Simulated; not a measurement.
**AgGeI$_{4}$ in the program, settings compared**

input.yaml:

```yaml
crystal:
  lattice:
    - [0.0, 6.16558, 0.0]
    - [6.16558, 0.0, 0.0]
    - [3.08279, 3.08279, -5.788854]
  atoms:
    - { symbol: I, position: [0.63705, 0.62495, 0.24778] }
    - { symbol: I, position: [0.37505, 0.88483, 0.75222] }
    - { symbol: I, position: [0.11517, 0.12727, 0.24778] }
    - { symbol: I, position: [0.87273, 0.36295, 0.75222] }
    - { symbol: Ge, position: [0.75, 0.25, 0.5] }
    - { symbol: Ag, position: [0.5, 0.5, 0.0] }
  symmetry: { tolerance: 0.0003 }
kpoints:
  mp_grid: { grid: [4, 4, 4], shift: [0, 0, 0] }
magnetization:
  spin_polarized: false
scf:
  occupations: { method: cold, width: 0.082 }
hamiltonian:
  pseudopotentials: { kind: paw }
  xc: pbe
basis:
  ecutwfc: 420
output:
  forces: true
  stress: true
  eigenvalues: true
```

The command:

```bash
dft run input.yaml --threads 1 --pin off --max-ram 2560MiB --backend cpu --events-out ev --progress --plain --runs-dir out
```

Origin of the cell: a known structure type with other elements, at an estimated volume, so it need not be a known compound.

Output of this run (shortened):

```
Pseudopotentials: kind: paw
Pseudopotential: I, paw, valence charge 17, recommended cutoff 420 eV (normal), I.paw
Pseudopotential: Ge, paw, valence charge 14, recommended cutoff 420 eV (normal), Ge.paw
Pseudopotential: Ag, paw, valence charge 19, recommended cutoff 420 eV (normal), Ag.paw
Functional definition: PBE
  exchange = pbe_x(kappa = kappa, mu = beta*pi^2/3)
  correlation = pbe_c(beta = beta)
Crystal: 6 atoms, lattice volume = 220.060 Å³
Basis set: ecut = 420 eV, 4267 PW (Γ), exchange–correlation on 90×90×100 points (8 copies of the dense FFT grid, shifted against one another)
Bands: 61, of which v1, the nominal top of the filled ones, is band 51 counted from 1 (50 counted from 0)
Symmetry: 4 space group operations
Space group: I-4 (ITA 82), of the structure as read, at distance tolerance 1.8e-3 Å
[… 7 lines left out …]
Initial density: superposition of atomic densities (neutral atoms: chi_scale 0, normalization atom), corrected by the library's trained network
Functional: x = pbe(κ = 0.804, μ = 0.219515), c = pbe(β = 0.066725)
SCF iter   1: F=—  HF=-41937.666317 eV  Δρ=9.93e-4  dr2=1.51e-3  defer=8
SCF iter   2: F=—  HF=-41937.667964 eV  S|Δr|=    0.00e0  Δρ=6.45e-4  dr2=1.30e-3  defer=13
SCF iter   3: F=—  HF=-41937.667681 eV  S|Δr|=    0.00e0  Δρ=2.55e-4  dr2=2.36e-4  defer=13
SCF iter   4: F=—  HF=-41937.667699 eV  S|Δr|=    0.00e0  Δρ=2.22e-4  dr2=1.58e-4  defer=13
SCF iter   5: F=—  HF=-41937.667668 eV  S|Δr|=    0.00e0  Δρ=1.37e-4  dr2=6.79e-5  defer=13
SCF iter   6: F=—  HF=-41937.667580 eV  S|Δr|=    0.00e0  Δρ=7.77e-5  dr2=2.63e-5  defer=13
SCF iter   7: F=—  HF=-41937.667575 eV  S|Δr|=    0.00e0  Δρ=5.06e-5  dr2=1.22e-5  defer=13
SCF iter   8: F=—  HF=-41937.667573 eV  S|Δr|=    0.00e0  Δρ=2.96e-5  dr2=2.72e-6  defer=13
SCF iter   9: F=—  HF=-41937.667572 eV  S|Δr|=    0.00e0  Δρ=1.62e-5  dr2=7.50e-7  defer=13
SCF iter  10: F=-41937.667572 eV  HF=-41937.667572 eV  S|Δr|=    0.00e0  Δρ=4.88e-6  dr2=7.95e-8
SCF 1 converged in 10 iterations: F = -41937.667572 eV  dr2 = 7.95e-8
SCF converged after 10 iterations
Stability not checked: this state was not tested for a lower state beside it, because cold or Methfessel-Paxton smearing, or corrected tetrahedra, fill the levels in a way that the test cannot read (fill_not_monotonic; […]
Free energy (F): -41937.667572 eV
Harris-Foulkes:  -41937.667572 eV  (|F-HF|=3.09e-8)
Internal energy: -41937.656045 eV  (E = F + TS)
E sigma→0 (E₀):  -41937.663730 eV
Entropy (-TS):   -0.011526 eV (-1.921 meV/atom)
Fermi energy:    6.846469 eV
--- Per-component energies (eV) ---
  E_band       = -2152.460126
  E_kinetic    = 1398.782004
  E_local      = -15219.797402  (includes V_loc(G=0)·N_el)
  E_nonlocal   = 134.012061
  E_hartree    = 7366.631159
  E_xc         = -773.307033
  E_vxc        = -814.408355  (∫ρ·V_xc dr)
  E_paw        = -25183.935681  (= ΣΔE_a)
  E_vpaw       = -2384.311964  (= ΣTr[D̂ρ^β])
  E_aug_tail   = 0.000654  (compensation charges beyond the density's cutoff)
  E_ewald      = -9660.041807
  E_smearing   = -0.011526  (= −TS)
  Σ components = -41937.667572   (vs F -41937.667572, Δ=0.00e0)
--- Forces (eV/Å), atoms counted from 1 ---
  atom   1  I      1.282153    -0.023398     0.027596
  atom   2  I     -0.023398    -1.282153    -0.027596
  atom   3  I     -1.282153     0.023398     0.027596
  atom   4  I      0.023398     1.282153    -0.027596
  atom   5  Ge     0.000000    -0.000000     0.000000
  atom   6  Ag     0.000000     0.000000     0.000000
  max |Σ_I F_I| component: 8.59e-17 eV/Å
--- Stress (GPa, compression-positive) ---
        6.539925      -0.000000      -0.000000
        0.000000       6.539925      -0.000000
       -0.000000       0.000000       5.932524
  P = ⅓ Tr σ = 6.3375 GPa (63.375 kbar)
```

The same input was run again with these changes:

1. `scf.occupations.width` 0.082 → default; `scf.occupations.method` cold → tetrahedron
2. `scf.occupations.method` cold → methfessel_paxton; `scf.occupations.width` 0.082 → 0.05
3. `kpoints.mp_grid.grid` [4, 4, 4] → [3, 3, 3]
4. `basis.ecutrho_ratio` default → 1; `scf.max_iter` default → 60

```tsv
run	end	SCF iterations	P (GPa)	max force component (eV/Å)	moment (μB)	ΔE(σ→0) (meV/atom)
base	converged	10	6.34	1.282	–	0
1	converged	8	6.29	1.293	–	-2.26
2	converged	11	6.33	1.281	–	0.11
3	converged	9	6.29	1.292	–	-4.39
4	converged	9	12.97	1.306	–	-564.72
```

Energies are compared only where functional, datasets, charge and starting cell are the same.

Not properties of the system: run 3 (too coarse or loose: `kpoints.mp_grid.grid` = [3, 3, 3]), run 4 (a density cutoff below four times the waves').

Caveats of the base run: no moments, though an odd count or open d shells may carry them; no spin-orbit coupling, though heavy elements are present.

Run 1: forces and stress under tetrahedra may miss the slope of the energy.
Run 3: the k mesh is coarse if the cell is a metal.
Run 4: the cutoff lies below the datasets' advice.

The base run took 19 s on 1 thread of AMD EPYC 7R43 64-Core Processor (Zen 3), on a shared host, peak memory 0.57 GiB, from the program's own first density.
